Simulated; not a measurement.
YN (rock salt)

```yaml
crystal:
  lattice:
    - [0.00000, 2.45292, 2.45292]
    - [2.45292, 0.00000, 2.45292]
    - [2.45292, 2.45292, 0.00000]
  atoms:
    - { symbol: Y, position: [0.00000, 0.00000, 0.00000] }
    - { symbol: N, position: [0.50000, 0.50000, 0.50000] }
```

Computed with PBE (plane waves to 420 eV, PAW, scalar-relativistic). Harmonic phonons by density-functional perturbation theory on a 12×12×12 k mesh, in cm⁻¹; i marks imaginary ones, q is in fractions of the reciprocal vectors of the cell shown, and the three acoustic modes at Γ are left out. The non-analytic (LO-TO) term is not included, so polar modes at Γ have their transverse values. The relaxation of YN began in P3_121 and ended in this group. YN is run without spin polarisation. YN was relaxed with its symmetry unable to fall.

Problem. Does any mode at Γ, L = (0.5, 0.0, 0.0), X = (0.5, 0.5, 0.0) come out imaginary?

Solution. No imaginary mode at these points (lowest 133 cm⁻¹ at L = (0.5, 0.0, 0.0)); other wave vectors were not tested.

Problem. List the wavenumbers at Γ, L = (0.5, 0.0, 0.0), X = (0.5, 0.5, 0.0), with degeneracies.

Solution. 
```csv
q,wavenumbers (cm⁻¹)
Γ,169 (×3)
"L = (0.5, 0.0, 0.0)","133 (×2), 301, 366 (×2), 545"
"X = (0.5, 0.5, 0.0)","156 (×2), 221, 278 (×2), 437"
```
